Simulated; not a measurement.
Ti₄C₃ and its competing phases

All numbers below come from DFT PBE, scalar-relativistic, plane waves, PAW. All cells share a 420 eV cutoff and Γ-centred k meshes spaced at most about 0.3 Å⁻¹ (about 0.25 or finer for metals, 2π included). No spin polarisation.

Energies over the elements count from the elements' standard structures at the same level, with no fitted energy shifts.

These are static total energies at zero pressure. The reference form of C is held partly by dispersion forces, which this level lacks.

The competitors are the elements and 4 reference phases of this chemical system (from databases or known types: Ti2C, Ti3C2, Ti8C5, TiC), relaxed at the same level; other known phases may be missing.

The candidate was reached from: ordered vacancies on the anion sites of rock salt.

Space group Pm-3m (No. 221). a = 4.310 Å, b = 4.310 Å, c = 4.310 Å, α = 90.00°, β = 90.00°, γ = 90.00°
```
atom  site  symmetry       x       y       z
  Ti    3d    4/mm.m  0.5000  0.0000  0.0000
  Ti    1b      m-3m  0.5000  0.5000  0.5000
   C    3c    4/mm.m  0.0000  0.5000  0.5000
```

The lowest competing mixture at this composition:

```tsv
phase	space group	source	share of atoms	ΔE_f (eV/atom)
TiC	Fm-3m (No. 225)	textbook type	0.3810	-0.831
Ti8C5	R-3m (No. 166)	Materials Project	0.6190	-0.744
```

**Question.** What are the hull's energy here, the candidate's formation energy and its margin?

**Answer.** The hull lies at -0.777 eV/atom, the weighted sum of the last column. The candidate has -0.704 eV/atom, which is 73 meV/atom above it. The candidate matches no cell in the subsets of the Crystallography Open Database and the Materials Project at hand. It is metastable at best. Checks: no imaginary mode on a 2×2×2 q mesh.
